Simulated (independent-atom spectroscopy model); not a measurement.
## Mg₃Au₁₃: X-ray fluorescence

Material: Mg₃Au₁₃, density 15.766 g/cm³ (from a DFT-relaxed cell). Calculated with the Sherman equation for a thick sample under monochromatic light: primary fluorescence only, ideal detector. Only a fixed set of main lines is modelled (Kα, Kβ; from Sc Lℓ, Lη, Lα, Lβ1-4,6,15, Lγ1-3; from Gd Mα and Mβ, which are rough), and Siegbahn partners within 80 eV are merged at their weighted mean. Lines under 1 keV or 0.3 % are left out.

Input settings:

```yaml
task: "xrf"
elements: ["Mg", "Au"]
counts: [3, 13]
density: 15.766   # g/cm^3
photon_energy: 15.0   # keV
incidence_angle: 45   # deg
take_off_angle: 45   # deg
```

Conditions: 15 keV photons, incidence 45°, take-off 45° from the surface.

```
energy (keV)  assignment  relative intensity  depth (μm)
       2.121    Au Mα1,2                 3.7        0.38
       2.203       Au Mβ                 2.3        0.41
       8.494       Au Lℓ                 4.8         1.3
       9.628      Au Lα2                11.2         1.6
       9.713      Au Lα1               100.0         1.6
      10.309       Au Lη                 1.8         1.7
      11.160      Au Lβ6                 1.6         1.8
      11.205      Au Lβ4                 5.7         1.8
      11.443      Au Lβ1                72.5         1.9
      11.583   Au Lβ2,15                24.6         1.9
      11.610      Au Lβ3                 6.8         1.9
      13.382      Au Lγ1                11.8         1.5
      13.709      Au Lγ2                 1.2         1.6
      13.807      Au Lγ3                 1.3         1.4
```

The depth is the 1/e sampling depth of each line in this geometry.

No peak is listed for Mg: its lines are not excited, lie outside the range or fall under the cut.
